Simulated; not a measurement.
YbSi₂Rh₂:
```cif
data_Rh4Si4Yb2
_chemical_formula_sum 'Yb2 Si4 Rh4'
_space_group_name_H-M_alt 'I4/mmm'
_space_group_IT_number 139
_space_group_name_Hall '-I 4 2'
_cell_length_a 4.04237
_cell_length_b 4.04237
_cell_length_c 9.93684
_cell_angle_alpha 90.000
_cell_angle_beta 90.000
_cell_angle_gamma 90.000
loop_
_atom_site_label
_atom_site_type_symbol
_atom_site_symmetry_multiplicity
_atom_site_Wyckoff_symbol
_atom_site_fract_x
_atom_site_fract_y
_atom_site_fract_z
_atom_site_occupancy
Yb1 Yb 2 a 0.00000 0.00000 0.00000 1
Si1 Si 4 e 0.00000 0.00000 0.37581 1
Rh1 Rh 4 d 0.00000 0.50000 0.25000 1
```
(The calculation used a cell of 5 atoms; values per cell refer to that cell.)

Relaxed at zero pressure with DFT-r²SCAN with PAW potentials.

**Question.** The volume is raised by 3 % and shape and atoms relax at that volume. What pressure results, and how do the axes share the change?

**Answer.** -4.0 GPa; a 0.9 %, b 0.9 %, c 1.2 %; the energy rises by 6 meV/atom.

**Question.** Give the new structure.

**Answer.** 
Space group I4/mmm (No. 139); a = b = 4.0787 Å, c = 10.0534 Å, α = β = γ = 90.00°

```json
[
 {"atom": "Yb", "site": "2a", "symmetry": "4/mmm", "x": "0.0000", "y": "0.0000", "z": "0.0000"},
 {"atom": "Si", "site": "4e", "symmetry": "4mm", "x": "0.0000", "y": "0.0000", "z": "0.3744"},
 {"atom": "Rh", "site": "4d", "symmetry": "-4m2", "x": "0.0000", "y": "0.5000", "z": "0.2500"}
]
```

The phase is kept; no other phase was compared at this pressure.

The workflow started from a Materials Project entry (that database holds measured and hypothetical structures alike); the Crystallography Open Database copy checked does not list it. Its standing as an ambient phase is unchecked. The cell was relaxed with r²SCAN under the symmetry of its start; its stability against distortions is not shown here. The run is not spin-polarised. The 4f shell is in the valence. No Hubbard U is applied. Scalar-relativistic: spin–orbit coupling is off unless named, which matters more the heavier the elements.

Potentials: the later of the program's two PAW sets.
